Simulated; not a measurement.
Bi2Se3:
```yaml
crystal:
  lattice:
    - [2.07439, 1.19765, 9.82666]
    - [-2.07439, 1.19765, 9.82666]
    - [0.00000, -2.39530, 9.82666]
  atoms:
    - { symbol: Bi, position: [0.39899, 0.39899, 0.39899] }
    - { symbol: Bi, position: [0.60101, 0.60101, 0.60101] }
    - { symbol: Se, position: [0.00000, 0.00000, 0.00000] }
    - { symbol: Se, position: [0.21512, 0.21512, 0.21512] }
    - { symbol: Se, position: [0.78488, 0.78488, 0.78488] }
```

Relaxed with r²SCAN+D4. Special points in fractions of this cell's reciprocal vectors: Γ (0.000, 0.000, 0.000); T (0.500, 0.500, 0.500); H2 (0.823, 0.177, 0.500); H0 (0.500, -0.177, 0.177); L (0.500, 0.000, 0.000); S0 (0.338, -0.338, 0.000); S2 (0.662, 0.000, 0.338); F (0.500, 0.000, 0.500).

Task: List the band energies nearest the valence-band maximum at these points for DFT-r²SCAN+D4 with spin–orbit coupling with PAW potentials.

Result: In eV from the valence-band maximum; about four levels below and three above (degenerate sets whole), none deeper than 8.9 eV; points with the same levels are listed once.

```tsv
k	below	above
Γ	-1.06 -1.06 0.00 0.00	0.03 0.03 1.49 1.49
T	-1.16 -1.16 -1.16 -1.16 -0.34 -0.34	0.35 0.35 1.34 1.34
H2	-0.98 -0.98 -0.66 -0.66	1.69 1.69 2.48 2.48
L	-1.24 -1.24 -0.54 -0.54	0.96 0.96 2.49 2.49
S0	-1.03 -1.03 -0.67 -0.67	1.72 1.72 2.52 2.52
F	-1.46 -1.46 -0.95 -0.95	1.32 1.32 2.37 2.37
```

Space group R-3m. Symmetry was held in the r²SCAN+D4 relaxation.

Potentials: the later of the program's two PAW sets.
